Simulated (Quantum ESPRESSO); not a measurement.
Band energies of GeS$_{2}$ monolayer

```xyz
3
Lattice="3.4602 0.0000 0.0000 0.0000 3.4602 0.0000 0.0000 0.0000 15.8000" Properties=species:S:1:pos:R:3 pbc="T T T"
S      0.0000     1.7301    -1.4196
S      1.7301     0.0000     1.4196
Ge     0.0000     0.0000     0.0000
```

PBE (stringent potentials; pw.x of Quantum ESPRESSO, ONCV potentials, scalar-relativistic); path MΓXM; energies in eV from the valence-band maximum.

```
k (1/Å)  point  band 13  band 14  band 15  band 16  band 17  band 18  band 19  band 20
-------  -----  -------  -------  -------  -------  -------  -------  -------  -------
0.00         M    -5.35    -3.33    -3.33    -2.99    -1.86     1.92     3.17     3.17
0.11              -5.34    -3.41    -3.32    -2.89    -1.81     1.92     3.23     3.25
0.32              -5.29    -3.69    -3.22    -2.49    -1.55     2.11     3.62     3.74
0.43              -5.21    -3.80    -3.11    -2.29    -1.39     2.34     3.87     4.04
0.64              -4.87    -3.93    -2.77    -1.83    -1.09     2.93     4.26     4.47
0.75              -4.60    -3.92    -2.58    -1.57    -0.96     3.05     4.39     4.61
0.96              -3.91    -3.65    -2.29    -0.98    -0.70     2.45     3.35     4.99
1.18              -3.25    -3.21    -2.23    -0.51    -0.47     1.63     2.20     5.30
1.28         Γ    -3.13    -3.13    -2.24    -0.43    -0.43     1.49     2.03     5.24
1.49              -3.74    -3.08    -2.25    -0.82    -0.38     1.71     2.75     5.13
1.59              -4.16    -3.01    -2.34    -1.14    -0.33     1.78     3.47     4.83
1.79              -4.56    -2.83    -2.77    -1.60    -0.19     1.83     3.99     5.15
1.89              -4.60    -3.00    -2.74    -1.75    -0.12     1.80     4.01     5.28
2.09              -4.64    -3.18    -2.62    -2.01    -0.01     1.72     4.31     5.01
2.19         X    -4.65    -3.18    -2.60    -2.06     0.00     1.71     4.42     4.96
2.29              -4.63    -3.23    -2.74    -2.06    -0.10     1.87     4.53     4.82
2.39              -4.55    -3.51    -2.93    -2.07    -0.35     2.19     4.48     4.89
2.60              -4.54    -4.27    -3.03    -2.16    -1.06     2.38     3.87     4.46
2.70              -4.94    -4.07    -3.07    -2.29    -1.36     2.23     3.70     4.08
2.90              -5.31    -3.63    -3.23    -2.71    -1.72     1.96     3.37     3.42
3.10         M    -5.35    -3.33    -3.33    -2.99    -1.86     1.92     3.17     3.17
```

The PBE gap is indirect, 1.49 eV, from X to Γ; the smallest direct gap is 1.71 eV. The valence-band maximum lies 5.59 eV below the vacuum level.

Spin-orbit splittings are left out.

Geometry relaxed with PBEsol.

This is a model layer cut from the bulk structure; whether it is stable on its own was not checked.
